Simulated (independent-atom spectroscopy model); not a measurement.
# Data sheet for ZnCo₃C from an independent-atom model

Density 8.153 g/cm³ (from a DFT-relaxed cell); formula mass 254 g/mol; mass fractions Zn 25.7 %, Co 69.6 %, C 4.7 %.

**Neutron scattering length density.** Calculated from tabulated bound coherent scattering lengths (real part) and cross sections, with absorption scaled as 1/v; nuclear scattering only.

Wavelength 1.798 Å.

| Property | Result |
| --- | --- |
| Scattering length density | 3.82 × 10⁻⁶ Å⁻² |
| Critical q | 0.0139 Å⁻¹ |
| Absorption coefficient | 2.18 cm⁻¹ |
| Incoherent coefficient | 0.280 cm⁻¹ |
| N × coherent cross section (no crystal structure) | 0.231 cm⁻¹ |
| 1/e length, absorption and incoherent | 4.07 mm |
| X-ray scattering length density at Cu Kα (rₑNΣf₁, Henke) | 59.0 × 10⁻⁶ Å⁻² |

**Ion backscattering.** Calculated for a thin film: kinematic factor at the mean atomic weight, Rutherford cross section in the laboratory frame with L'Ecuyer screening, area = atoms × cross section. Energy loss, isotope splitting and nuclear resonances are left out, resolution is ideal, and atoms about as light as the ion give no peak.

Conditions: 0.3 MeV ¹H ions, scattering angle 160°.

```tsv
energy (keV)	assignment	relative intensity	kinematic factor	cross section (b/sr)
216.5	C	1.6	0.7217	0.543
280.8	Co	100.0	0.9358	11.0
282.6	Zn	41.1	0.9420	13.6
```
